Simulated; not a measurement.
## Na2PdC2: computed property card

Na$_{2}$PdC$_{2}$:
```cif
data_C2Na2Pd
_chemical_formula_sum 'Na2 Pd1 C2'
_space_group_name_H-M_alt 'P 1'
_space_group_IT_number 1
_cell_length_a 4.51560
_cell_length_b 4.51560
_cell_length_c 5.26110
_cell_angle_alpha 90.000
_cell_angle_beta 90.000
_cell_angle_gamma 120.000
loop_
_space_group_symop_operation_xyz
  'x, y, z'
loop_
_atom_site_label
_atom_site_type_symbol
_atom_site_fract_x
_atom_site_fract_y
_atom_site_fract_z
_atom_site_occupancy
Na1 Na 0.33333 0.66667 0.72024 1
Na2 Na 0.66667 0.33333 0.27976 1
Pd1 Pd 0.00000 0.00000 0.00000 1
C1 C 0.00000 0.00000 0.62053 1
C2 C 0.00000 0.00000 0.37947 1
```

Space group P-3m1 (No. 164); conventional cell a = b = 4.5156 Å, c = 5.2611 Å, α = β = 90.00°, γ = 120.00°.

Method: plane-wave PAW PBE. The cell and atoms are relaxed at this level. Other levels are named where they apply.

**Cell and energy**

```json
{
 "volume_per_atom": "18.58 Å³",
 "density": "3.15 g/cm³",
 "Formation energy from the elements (no fitted shifts)": "24 meV/atom"
}
```

**Electronic structure**

```json
{
 "band_gap": "0.84 eV (indirect)",
 "valence_band_maximum": "at A",
 "conduction_band_minimum": "at L (3 equivalent valleys)",
 "smallest_direct_gap_on_the_standard_path": "0.90 eV",
 "electron_effective_mass": "0.14, 0.21, 0.78 mₑ (principal values)"
}
```

**Mechanics**

```json
{
 "Bulk modulus (Birch–Murnaghan fit)": "31.2 GPa",
 "Pressure derivative B′": "4.6"
}
```

The first step of the workflow began from a Materials Project structure, measured or hypothetical; the Crystallography Open Database copy checked does not list it. Whether it is the stable phase at ambient conditions was not checked. The cell was relaxed with PBE under the symmetry of its start; whether a distortion lowers the energy is not shown. The run is not spin-polarised. The references are the lowest solids computed at this level, not always the standard phases. Scalar-relativistic: spin–orbit coupling is off unless named, which matters more the heavier the elements.

Potentials: the later of the program's two PAW sets.
